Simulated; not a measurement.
Problem. Each is relaxed and computed with an electronic-structure code at the PBEsol level (PAW). Which alone has a direct gap?
(A) BeS, wurtzite
(B) SnC, wurtzite
(C) BeSnN2, R-3m (Sn on 3b, Be on 3a, N on 6c)
(D) SiGeC2, P-4m2 (Si on 1a, C on 2g, Ge on 1c)

Solution. B, SnC, wurtzite. SnC: gap 0.96 eV (direct); BeSnN2: gap 1.32 eV (indirect); SiGeC2: gap 1.38 eV (indirect); BeS: gap 3.44 eV (indirect). Typed or built starts, not in the databases checked: SnC, wurtzite; BeSnN2, R-3m (Sn on 3b, Be on 3a, N on 6c); SiGeC2, P-4m2 (Si on 1a, C on 2g, Ge on 1c); BeS, wurtzite. All cells were relaxed under the symmetry of their starts (and spin orders); stability against distortions was not tested throughout. Scalar-relativistic: spin–orbit coupling is off unless named, which matters more the heavier the elements.

Potentials: the earlier of the program's two PAW sets. The files were generated under PBE; for other functionals the program regenerates the frozen cores, and for LDA and PBEsol the local potential too.
